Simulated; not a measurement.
Co$_{3}$RhC:
```xyz
5
Lattice="3.7932 0.0000 0.0000 0.0000 3.7932 0.0000 0.0000 0.0000 3.7932" Properties=species:S:1:pos:R:3 pbc="T T T"
Co     1.8966     1.8966     0.0000
Co     0.0000     1.8966     1.8966
Co     1.8966     0.0000     1.8966
Rh     0.0000     0.0000     0.0000
C      1.8966     1.8966     1.8966
```
The run is spin-polarised; directions of the spins, atom by atom: ↑ ↑ ↑ ↑ 0.

Relaxed with PBE. Special points in fractions of this cell's reciprocal vectors: Γ (0.000, 0.000, 0.000); X (0.000, 0.500, 0.000); M (0.500, 0.500, 0.000); R (0.500, 0.500, 0.500).

### Question
List the band energies nearest the Fermi level at these points for PBE in a plane-wave PAW code.

### Answer
In eV from the Fermi level; about four levels below and three above (degenerate sets whole), none deeper than 8.9 eV; points with the same levels are listed once.

```json
[
 {"k": "Γ ↑", "below": "-0.73 -0.73 -0.13 -0.13 -0.13", "above": "3.57 6.47 6.47 6.47"},
 {"k": "X ↑", "below": "-1.39 -1.29 -1.00 -0.16", "above": "0.07 0.07 3.83"},
 {"k": "M ↑", "below": "-1.59 -1.59 -0.47 -0.47 -0.28", "above": "1.06 1.28 6.19 6.19"},
 {"k": "R ↑", "below": "-0.48 -0.48 -0.20 -0.20 -0.20", "above": "2.46 2.46 2.46"},
 {"k": "Γ ↓", "below": "-1.48 -1.48 -1.48 -0.79 -0.79", "above": "0.54 0.54 0.54"},
 {"k": "X ↓", "below": "-0.56 -0.44 -0.44 -0.07", "above": "0.44 0.54 1.21 1.21"},
 {"k": "M ↓", "below": "-0.35 -0.25 -0.25 -0.15", "above": "0.86 1.14 1.14"},
 {"k": "R ↓", "below": "-1.23 -1.23 -1.23 -0.16 -0.16 -0.16", "above": "0.39 0.39 0.39"}
]
```

Space group Pm-3m (anti-perovskite). The start of the workflow was typed in or built on a structure type; neither database checked (COD, Materials Project) lists it. Whether it is the stable phase at ambient conditions was not checked. The PBE relaxation kept the symmetry of its start; whether a distortion lowers the energy is not shown. The final state is ferromagnetic, chosen from 3 collinear starts compared on coarse meshes (ties went to the first, and starts can fall back to one state), not a proven ground state. Its formation energy is positive at this level, so the cell may be metastable or incomplete. Spin–orbit coupling is left out wherever it is not named.

Potentials: the earlier of the program's two PAW sets.
